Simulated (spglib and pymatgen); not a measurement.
```cif
data_Pb4Te4
_chemical_formula_sum 'Te4 Pb4'
_space_group_name_H-M_alt 'Pnma'
_space_group_IT_number 62
_space_group_name_Hall '-P 2ac 2n'
_cell_length_a 13.93415
_cell_length_b 4.65669
_cell_length_c 4.58752
_cell_angle_alpha 90.000
_cell_angle_beta 90.000
_cell_angle_gamma 90.000
loop_
_atom_site_label
_atom_site_type_symbol
_atom_site_symmetry_multiplicity
_atom_site_Wyckoff_symbol
_atom_site_fract_x
_atom_site_fract_y
_atom_site_fract_z
_atom_site_occupancy
Te1 Te 4 c 0.37030 0.25000 0.05818 1
Pb1 Pb 4 c 0.15212 0.25000 0.06640 1
```

List the strongest reflections for Cu Kα radiation (λ = 1.54184 Å).

Simulated powder pattern, Cu Kα, λ = 1.54184 Å (kinematic, ideal powder, no thermal factors, no anomalous dispersion; the 30 strongest lines at most, above 1 %, up to 2θ = 90°):

```
2θ (°)  I/Imax (%)    hkl
------  ----------  -----
12.71           16  (200)
22.97          6.6  (210)
25.57           45  (400)
27.29           15  (011)
27.32          7.8  (301)
28.04          100  (111)
32.09          8.3  (410)
33.53           17  (311)
37.74          9.6  (411)
38.67           21  (020)
38.78          7.4  (600)
39.28          9.7  (002)
39.83           12  (102)
42.64           46  (511)
46.94           18  (420)
47.46          8.4  (402)
48.00          3.7  (321)
51.61          8.0  (502)
55.92          5.2  (620)
56.30          6.8  (022)
56.40          3.9  (810)
56.72          8.6  (122)
62.81          7.3  (422)
63.64           10  (131)
64.10          8.2  (013)
66.31          7.6  (522)
66.87          8.8  (911)
70.19          9.2  (413)
72.71          9.7  (531)
77.50          3.7  (613)
```

Coordinates from mp-1079574 of the Materials Project (computed, not measured). Worked out with spglib and pymatgen to 0.01 Å.
